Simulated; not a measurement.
SnTe (rock salt)

```xyz
2
Lattice="0.0000 3.1851 3.1851 3.1851 0.0000 3.1851 3.1851 3.1851 0.0000" Properties=species:S:1:pos:R:3 pbc="T T T"
Te     0.0000     0.0000     0.0000
Sn     3.1851     3.1851     3.1851
```

In each cell atom 2 (Sn, nearest neighbour Te at 3.185 Å; its periodic images, 4.5 Å or more away, move with it) moves by s·(0.577, 0.577, 0.577) (along Cartesian [111]), the rest being held.

These are r2SCAN (plane waves to 500 eV, PAW, scalar-relativistic) values and carry that method's errors. k mesh 7×7×7 (Γ-centred), Fermi-Dirac smearing 0.05 eV. Energies are smeared free energies. SnTe was relaxed with its symmetry unable to fall. Spin-orbit coupling is left out, though Te is heavy. The zero of ΔE is the undisplaced structure.

Successive frames, forces in eV/Å:

```tsv
frame	ΔE (meV/cell)	F on Te1	F on Sn2
s = 0.000 Å	0.0	(0.000, 0.000, 0.000)	(0.000, 0.000, 0.000)
s = 0.192 Å	-5.4	(0.000, 0.000, 0.000)	(0.000, 0.000, 0.000)
s = 0.384 Å	28.6	(0.245, 0.245, 0.245)	(-0.245, -0.245, -0.245)
s = 0.576 Å	177.0	(0.663, 0.663, 0.663)	(-0.663, -0.663, -0.663)
```

### Question
What are the energy and the forces in the next frame, s = 0.768 Å?

### Answer
ΔE (meV/cell) = 470.8.

```
atom      Fx      Fy      Fz
----  ------  ------  ------
Te1    1.092   1.092   1.092
Sn2   -1.092  -1.092  -1.092
```

(For displaced atoms, the force is minus the slope of the energy, and its curvature is a force constant, which sets phonon frequencies.)
